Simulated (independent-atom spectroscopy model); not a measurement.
# X-ray reflectivity of SiC / Si

Model calculation of the specular X-ray reflectivity by Parratt recursion with Névot-Croce roughness and Henke factors; no beam divergence or background; θ is the grazing angle of incidence, not 2θ. Photon energy 8047.8 eV; layers from the top.

| layer | density (g/cm³) | thickness (nm) | roughness of its top (nm) |
| --- | --- | --- | --- |
| SiC | 3.05 | 14.6 | 0.61 |
| Si | 2.33 | substrate | 0.76 |

| θ (°) | log₁₀ R |
| --- | --- |
| 0.1 | -0.01 |
| 0.15 | -0.01 |
| 0.2 | -0.02 |
| 0.25 | -0.29 |
| 0.3 | -0.80 |
| 0.35 | -1.52 |
| 0.4 | -2.08 |
| 0.45 | -2.09 |
| 0.5 | -2.14 |
| 0.55 | -2.38 |
| 0.6 | -2.76 |
| 0.65 | -3.11 |
| 0.7 | -3.14 |
| 0.75 | -3.10 |
| 0.8 | -3.18 |
| 0.85 | -3.40 |
| 0.9 | -3.72 |
| 0.95 | -3.93 |
| 1 | -3.90 |
| 1.05 | -3.87 |
| 1.1 | -3.96 |
| 1.15 | -4.17 |
| 1.2 | -4.45 |
| 1.25 | -4.60 |
| 1.3 | -4.58 |
| 1.35 | -4.56 |
| 1.4 | -4.66 |
| 1.45 | -4.86 |
| 1.5 | -5.10 |
| 1.55 | -5.23 |
| 1.6 | -5.22 |
| 1.65 | -5.23 |
| 1.7 | -5.33 |
| 1.75 | -5.51 |
| 1.8 | -5.73 |
| 1.85 | -5.85 |
| 1.9 | -5.86 |
| 1.95 | -5.89 |
| 2 | -6.00 |
| 2.05 | -6.17 |

The reflectivity stays below one half from 0.3° on. Away from its ends the grid shows 3 minima deeper than 0.02 in log₁₀ R, and log₁₀ R is -6.2 at 2.05°.
